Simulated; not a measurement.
Given:

Relaxed Ti$_{3}$GeC$_{2}$ (space group P6_3/mmc):

```
CELL_PARAMETERS angstrom
      3.04180     0.00000     0.00000
     -1.52090     2.63427     0.00000
      0.00000     0.00000    17.53369
ATOMIC_POSITIONS crystal
  Ti 0.66667 0.33333 0.86698
  Ti 0.33333 0.66667 0.13302
  Ti 0.33333 0.66667 0.36698
  Ti 0.66667 0.33333 0.63302
  Ti 0.00000 0.00000 0.00000
  Ti 0.00000 0.00000 0.50000
  Ge 0.00000 0.00000 0.75000
  Ge 0.00000 0.00000 0.25000
  C  0.66667 0.33333 0.42826
  C  0.33333 0.66667 0.57174
  C  0.33333 0.66667 0.92826
  C  0.66667 0.33333 0.07174
```

The atoms are displaced by Q × the pattern below (from a DFPT mode at Γ, largest move 1; Q in Å), at fixed cell. It is one choice among 2 degenerate patterns.

```csv
atom,x,y,z
Ti1,0.000,-0.602,0.000
Ti2,0.000,-0.602,0.000
Ti3,0.000,0.602,0.000
Ti4,0.000,0.602,0.000
Ti5,0.000,1.000,0.000
Ti6,0.000,-1.000,0.000
C9,0.000,-0.096,0.000
C10,0.000,-0.096,0.000
C11,0.000,0.096,0.000
C12,0.000,0.096,0.000
```

Atoms not listed stay in place.

Calculation: LDA (plane waves to 420 eV, PAW, scalar-relativistic). k mesh 14×14×3 (Γ-centred), Fermi-Dirac smearing 0.05 eV. E stands for the smeared free energy. With partly filled bands, energies and forces of such displacements shift with the k mesh and the smearing. This structure of Ti3GeC2 comes from the Materials Project and wasn't matched to a measured cell, so whether it has been observed is unchecked. Ti3GeC2 is run without spin polarisation. Ti3GeC2 was relaxed with its symmetry unable to fall. ΔE is measured from the undisplaced structure.

The scan covers Q from -0.180 to 0.180 Å in 13 points.

Q: Is the energy the same for equal positive and negative displacements?

A: Even: the same for both signs.

Q: Which space group does the distorted structure have?

A: Cmc2_1 (No. 36), lowered from P6_3/mmc.

Q: What is the energy change at Q = 0.180 Å?

A: 833 meV/cell.

Q: What harmonic wavenumber does the curvature at Q = 0 give?

A: 291 cm⁻¹.

(A displaced cell: forces are minus the slopes of the energy, force constants its curvatures, and phonons follow from these.)
